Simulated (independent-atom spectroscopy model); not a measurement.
**Data sheet for Li₂SnH₆O₆ from an independent-atom model**

Density 2.872 g/cm³ (from a DFT-relaxed cell); formula mass 235 g/mol; mass fractions Li 5.9 %, Sn 50.6 %, H 2.6 %, O 40.9 %.

**Microprobe k-ratios.** k-ratios are calculated against notional pure-element standards by Monte Carlo with 8000 tracks; absorption is included, secondary fluorescence is not, and H to Be give no line. Absorption of lines under 1 keV comes from tables that are poor there, so their k-ratios are uncertain by tens of per cent; lines near an edge of the matrix are ill-defined too.

Beam 15 keV at normal incidence, take-off angle 40°.

| line | mass share (%) | k-ratio | k / mass fraction | escaping fraction | mean depth (nm) |
| --- | --- | --- | --- | --- | --- |
| Sn Lα | 50.6 | 0.411 | 0.81 | 0.94 | 510 |
| O Kα | 40.9 | 0.283 | 0.69 | 0.42 | 580 |

**Electron backscattering and penetration.** Simulated by single-scattering Monte Carlo in a thick homogeneous target (6000 tracks per energy, so values carry statistical noise): Dirac partial-wave elastic cross sections of free atoms and continuous slowing down by the Joy-Luo formula, without straggling or secondary electrons. Tracks are followed down to 3 % of the beam energy or 100 eV, whichever is larger.

Beam tilt 70° from the normal.

```
beam (keV)  backscatter coefficient  mean exit energy / beam energy  depth holding 99 % of tracks (nm)  median deposition depth (nm)  radius holding 90 % of exits (nm)
         2                     0.46                            0.72                                 61                            12                                 45
         7                     0.51                            0.76                                460                           100                                310
        30                     0.56                            0.79                               5100                          1300                               3500
```

Of two timed runs behind this (inputs of 30 atoms), the shorter took 0.42 s of wall time and the longer 0.54 s, on one thread of Intel Xeon at 2.6 GHz (Ice Lake). The hosts were shared with other jobs, which can slow a run.
